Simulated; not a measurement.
## CeAg: settings compared

Run with:

```bash
dft run input.yaml --threads 1 --pin off --max-ram 2560MiB --backend cpu --events-out ev --progress --plain --runs-dir out
```

input.yaml:

```yaml
crystal:
  lattice:
    - [3.762747, 0.0, 0.0]
    - [0.0, 3.762747, 0.0]
    - [0.0, 0.0, 3.762747]
  atoms:
    - { symbol: Ce, position: [0.5, 0.5, 0.5] }
    - { symbol: Ag, position: [0.0, 0.0, 0.0] }
  symmetry: { tolerance: 0.0003 }
kpoints:
  mp_grid: { grid: [5, 5, 5], shift: [0, 0, 0] }
magnetization:
  spin_polarized: false
scf:
  occupations: { method: fermi_dirac }
hamiltonian:
  pseudopotentials: { kind: paw }
  xc: r2scan
basis:
  ecutwfc: 500
output:
  forces: true
  stress: true
  eigenvalues: true
```

Origin of the cell: a known structure type with other elements, at an estimated volume, so it need not be a known compound.

The smearing width isn't typed, so it takes its default of 0.1 eV.

Output of this run (shortened):

```
SCF iter   1: F=—  HF=-14197.410637 eV  Δρ=1.58e-1  dr2=9.62e0  dr2_τ=1.49e-1
SCF iter   2: F=—  HF=-14194.080588 eV  Δρ=6.82e-2  dr2=9.64e-1  dr2_τ=2.38e-1  defer=12
SCF iter   3: F=—  HF=-14193.598249 eV  Δρ=2.78e-2  dr2=1.65e-1  dr2_τ=6.17e-2
SCF iter   4: F=—  HF=-14194.035027 eV  Δρ=6.99e-3  dr2=1.46e-2  dr2_τ=1.44e-3
SCF iter   5: F=—  HF=-14193.848390 eV  Δρ=3.95e-3  dr2=6.74e-3  dr2_τ=1.93e-4
[… 4 lines left out …]
SCF iter  10: F=—  HF=-14193.691259 eV  Δρ=3.09e-4  dr2=4.43e-5  dr2_τ=3.62e-6
SCF iter  11: F=—  HF=-14193.691199 eV  Δρ=1.15e-4  dr2=6.50e-6  dr2_τ=6.01e-7
SCF iter  12: F=—  HF=-14193.691138 eV  Δρ=2.72e-5  dr2=3.55e-7  dr2_τ=2.14e-8
SCF iter  13: F=—  HF=-14193.691133 eV  Δρ=5.19e-6  dr2=1.61e-8  dr2_τ=1.11e-9
SCF iter  14: F=-14193.691133 eV  HF=-14193.691133 eV  Δρ=5.95e-6  dr2=1.78e-8  dr2_τ=4.44e-11
SCF 1 converged in 14 iterations: F = -14193.691133 eV  dr2 = 1.78e-8
SCF converged after 14 iterations
Free energy (F): -14193.691133 eV
Harris-Foulkes:  -14193.691133 eV  (|F-HF|=1.50e-8)
Internal energy: -14193.451030 eV  (E = F + TS)
E sigma→0 (E₀):  -14193.571082 eV
Entropy (-TS):   -0.240103 eV (-120.051 meV/atom)
Fermi energy:    13.729171 eV
--- Per-component energies (eV) ---
  E_band       = -353.566022
  E_kinetic    = 895.115772
  E_local      = -3339.030170  (includes V_loc(G=0)·N_el)
  E_nonlocal   = 37.366725
  E_hartree    = 1468.557470
  E_xc         = -396.249035
  E_vxc        = -539.554664  (∫ρ·V_xc dr)
  E_paw        = -9417.413229  (= ΣΔE_a)
  E_vpaw       = -378.948061  (= ΣTr[D̂ρ^β])
  E_aug_tail   = 0.000061  (compensation charges beyond the density's cutoff)
  E_vtau       = 34.368797  (kinetic-family band-sum trace: ∫τ·v_τ [+ j·A + Jᵃ·Aᵃ] dr)
  E_ewald      = -3441.371691
  E_core_change = -0.426934  (= ΣΔE_core)
  E_smearing   = -0.240103  (= −TS)
  Σ components = -14193.691133   (vs F -14193.691133, Δ=0.00e0)
--- Forces (eV/Å), atoms counted from 1 ---
  atom   1  Ce     0.000000    -0.000000     0.000000
  atom   2  Ag    -0.000000    -0.000000     0.000000
  max |Σ_I F_I| component: 0.0 eV/Å
--- Stress (GPa, compression-positive) ---
       -2.220594       0.000000       0.000000
       -0.000000      -2.220594       0.000000
        0.000000       0.000000      -2.220594
  P = ⅓ Tr σ = -2.2206 GPa (-22.206 kbar)
```

The same input was run again with these changes:

1. `scf.mixing.preconditioner` default → kerker; `kpoints.mp_grid.grid` [5, 5, 5] → [4, 4, 4]; `scf.initial_density.chi_scale` default → 0.1
2. `hamiltonian.pseudopotentials` { kind: paw } → { kind: paw, source: jth }; `basis.ecutrho_ratio` default → 9
3. `crystal.symmetry` { tolerance: 0.0003 } → { detect: false }; `kpoints.mp_grid.shift` [0, 0, 0] → [0.5, 0.5, 0.5]
4. `scf.algorithm` default → density_mixing

```csv
run,end,SCF iterations,P (GPa),max force component (eV/Å),moment (μB),ΔE(σ→0) (meV/atom)
base,converged,14,-2.22,0.000,–,0
1,converged,15,-2.63,0.000,–,-1.81
2,converged,13,-1.95,0.000,–,–
3,converged,14,-2.22,0.000,–,5.18
4,converged,14,-2.22,0.000,–,0.00
```

Energies are compared only where functional, datasets, charge and starting cell are the same.

Not properties of the system: run 1 (too coarse or loose: `kpoints.mp_grid.grid` = [4, 4, 4]).

Caveats of the base run: f shells without a U or exact exchange are poorly placed; no spin polarisation, so a magnetic state may lie lower; no spin-orbit coupling, though heavy elements are present; the k mesh is coarse if the cell is a metal.

Run 2: the cutoff lies below the datasets' advice.

Time of the base run: 5.9 s on 1 thread of Intel(R) Xeon(R) 6975P-C (Granite Rapids) (shared host), peak memory 0.54 GiB, from the program's own first density.
